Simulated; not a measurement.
⁸⁵Rb nuclear quadrupole resonance in Rb₂Sr₂C₃O₉

Cell: a computed structure from the Materials Project (it need not be an observed phase).

Space group I2_13 (No. 199); a = 9.9446 Å.

| site | Wyckoff | site symmetry | x | y | z |
| --- | --- | --- | --- | --- | --- |
| Rb | 8a | .3. | 0.4348 | 0.4348 | 0.4348 |
| Sr | 8a | .3. | 0.2119 | 0.2119 | 0.2119 |
| C | 12b | 2.. | 0.2500 | 0.0835 | 0.5000 |
| O15 | 12b | 2.. | 0.2500 | 0.2158 | 0.5000 |
| O21 | 24c | 1 | 0.2806 | 0.0204 | 0.3901 |

One atom of each set is listed; the run and its k-mesh use a cell of 32 atoms with edges of 8.61, 8.61, 8.61 Å.

Method: Kohn–Sham DFT, r2SCAN, plane waves and PAW, scalar-relativistic, 500 eV cutoff, Γ-centred 3×3×3 k-points, Fermi–Dirac smearing 0.02 eV.

⁸⁵Rb: I = 5/2, Q = 276.0 mb (year-2017 value). Static lattice, zero field.

Question: Predict the zero-field ⁸⁵Rb lines of each site.

Answer: For I = 5/2 and η = 0 the lines are 3|C_Q|/20 and twice that; η pulls their ratio below 2.

| site | atoms | V_zz (10²¹ V/m²) | C_Q (MHz) | η | line frequencies (MHz) |
| --- | --- | --- | --- | --- | --- |
| Rb | 4 | -1.45 | -9.65 | 0.00 | 1.45, 2.90 |

Question: And for Rb-87 (I = 3/2, Q = 133.5 mb) on Rb?

Answer: C_Q scales with Q to -4.67 MHz, with lines at 2.33 MHz.

An axis of threefold or higher order runs through Rb, so V_zz lies along it and η is zero.

The largest force is 0.8 eV/Å, so the atoms aren't at the calculated equilibrium and relaxing them would move these values. Without spin–orbit coupling (the program notes it for Rb) the gradients can shift by some per cent, and by up to a factor of two, as the program warns.

Hardware: 1 thread of Arm Neoverse V2 (aarch64; 8 cores open to the job, memory cap 2.5 GiB, no GPU), a shared host with a load of 0.5 a core. Wall time 98 s, CPU time 98 s, peak memory 1.7 GiB.
